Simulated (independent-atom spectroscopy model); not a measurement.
# X-ray reflectivity of CuO / InP / CdTe / Si

Calculated: specular X-ray reflectivity by Parratt recursion with Névot-Croce roughness and Henke factors; no beam divergence or background; θ is the grazing angle of incidence, not 2θ. Photon energy 8047.8 eV; layers from the top.

| layer | density (g/cm³) | thickness (nm) | roughness of its top (nm) |
| --- | --- | --- | --- |
| CuO | 5.88 | 1.81 | 0.23 |
| InP | 4.17 | 45.6 | 0.51 |
| CdTe | 5.48 | 3.57 | 0.54 |
| Si | 2.33 | substrate | 0.69 |

(θ (°), log₁₀ R): (0.070, -0.01), (0.090, -0.01), (0.110, -0.02), (0.130, -0.02), (0.150, -0.03), (0.170, -0.03), (0.190, -0.04), (0.210, -0.05), (0.230, -0.07), (0.250, -0.10), (0.270, -0.18), (0.290, -0.48), (0.310, -0.66), (0.330, -1.02), (0.350, -0.91), (0.370, -1.34), (0.390, -1.34), (0.410, -1.21), (0.430, -1.62), (0.450, -1.77), (0.470, -1.45), (0.490, -1.63), (0.510, -2.19), (0.530, -1.85), (0.550, -1.69), (0.570, -1.99), (0.590, -2.46), (0.610, -2.02), (0.630, -1.91), (0.650, -2.24), (0.670, -2.65), (0.690, -2.23), (0.710, -2.12), (0.730, -2.40), (0.750, -2.81), (0.770, -2.46), (0.790, -2.31), (0.810, -2.52), (0.830, -2.93), (0.850, -2.69), (0.870, -2.50), (0.890, -2.64), (0.910, -2.99), (0.930, -2.92), (0.950, -2.71), (0.970, -2.77), (0.990, -3.05), (1.010, -3.10), (1.030, -2.91), (1.050, -2.92), (1.070, -3.12), (1.090, -3.24), (1.110, -3.11), (1.130, -3.08), (1.150, -3.22), (1.170, -3.34), (1.190, -3.27), (1.210, -3.25), (1.230, -3.35), (1.250, -3.45)

The reflectivity stays below one half from 0.29° on. Away from its ends the grid shows 12 minima deeper than 0.02 in log₁₀ R, and log₁₀ R is -3.4 at 1.25°.
